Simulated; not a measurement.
**Elastic constants of ScCo at 6 GPa (stress–strain coefficients): input and output**

Level of theory: DFT PBEsol, scalar-relativistic, plane waves, PAW.

Launched with:
```bash
dft run input.yaml --threads 1 --pin off --max-ram 3072MiB --backend cpu --events-out ev --progress --plain --runs-dir out
```

Input (bare energies are in eV):
```yaml
crystal:
  lattice:
    - [3.0309274524, 0.0, 0.0]
    - [0.0, 3.0309274524, 0.0]
    - [0.0, 0.0, 3.0309274524]
  atoms:
    - { symbol: Sc, position: [0.5, 0.5, 0.5] }
    - { symbol: Co, position: [0.0, 0.0, 0.0] }
basis:
  ecutwfc: 420
kpoints:
  mp_grid: { grid: [14, 14, 14] }
hamiltonian:
  xc: pbesol
scf:
  occupations: { method: fermi_dirac, width: 0.15 }
output:
  forces: true
  stress: true
  eigenvalues: true
elastic:
  mode: relaxed_ion
  amplitude: 0.005
```

From the output:
```
--- Elastic constants: 2 strain directions × 4 members + reference (group order 48) ---
  dense FFT box of the reference and of every strained cell: 24×24×24
  strains applied: 11, 23; error gains: componentwise 1.00 (the most a stress slope's error grows in a printed constant), spectral 1.73 (1 for all six strains in a standard setting)
  C = ∂σ_k/∂η_j (tension-positive GPa; Voigt order 11 22 33 23 13 12):
       240.226    111.926    111.926     -0.000     -0.000     -0.000
       111.926    240.226    111.926     -0.000     -0.000     -0.000
       111.926    111.926    240.226     -0.000     -0.000     -0.000
        -0.000     -0.000     -0.000     63.634      0.000      0.000
         0.000     -0.000     -0.000      0.000     63.634      0.000
        -0.000     -0.000     -0.000      0.000      0.000     63.634
  reference stress σ⁰ (GPa):     -5.983     -5.983     -5.983     -0.000     -0.000      0.000
  C* (energy form; C + prestress term) asymmetry max|C*_kj − C*_jk| = 2.842e-14 GPa — a small one proves nothing (zero by symmetry where the batch's group is 432, −43m or m−3m); a large one is finite-difference/SCF noise where every solve ...
  moduli (Voigt/Reuss/Hill, GPa): K = 154.69/154.69/154.69   G = 63.84/63.84/63.84   E = 168.36   ν = 0.319
  mechanically stable: yes (min eigenvalue of sym C = 63.63 GPa)
  strain η (Voigt 11):  stress-route row diagonal C_11 = 240.23 GPa, energy-path curvature d²(F+E_count+ΔE)/dδ²/Ω₀ = 240.23 GPa
    cells at ±δ against ±2δ: C11 240.29 and 240.49 GPa, apart by 0.08 % of the column's largest entry
         δ    σ_11 (GPa) F (eV) n_scf n_hpsi n_pw
    -1.000e-2      -8.4658       -7205.0906845       9  103332    552   relax 0 steps, max|allowed force component| 2.17e-30 eV/Å
    -5.000e-3      -7.2042       -7205.0974859       5   99840    554   relax 0 steps, max|allowed force component| 1.18e-29 eV/Å
     5.000e-3      -4.8013       -7205.1078928       5   84486    559   relax 0 steps, max|allowed force component| 1.26e-29 eV/Å
     1.000e-2      -3.6560       -7205.1115640       8   86821    568   relax 0 steps, max|allowed force component| 1.23e-28 eV/Å
  strain η (Voigt 23):  stress-route row diagonal C_44 = 63.63 GPa, energy-path curvature d²(F+E_count+ΔE)/dδ²/Ω₀ = 66.64 GPa
    cells at ±δ against ±2δ: C44 63.64 and 63.64 GPa, apart by 0.01 % of the column's largest entry
         δ    σ_23 (GPa) F (eV) n_scf n_hpsi n_pw
    -1.000e-2      -0.6364       -7205.1026333       7  155802    558   relax 0 steps, max|allowed force component| 1.12e-28 eV/Å
    -5.000e-3      -0.3182       -7205.1030667       5  149866    556   relax 0 steps, max|allowed force component| 1.97e-31 eV/Å
     5.000e-3       0.3182       -7205.1030667       5  148868    556   relax 0 steps, max|allowed force component| 1.97e-31 eV/Å
     1.000e-2       0.6364       -7205.1026333       7  139450    558   relax 0 steps, max|allowed force component| 1.17e-28 eV/Å
```

It took 100 s on 1 thread of Arm Neoverse V1 (shared host), peak memory 0.52 GiB.

In a metal, frequencies and elastic constants depend on the k mesh and the smearing, soft modes and shear constants most. Spin polarisation was left out, and a magnetic state may lie lower. Other phases may be more stable at this pressure.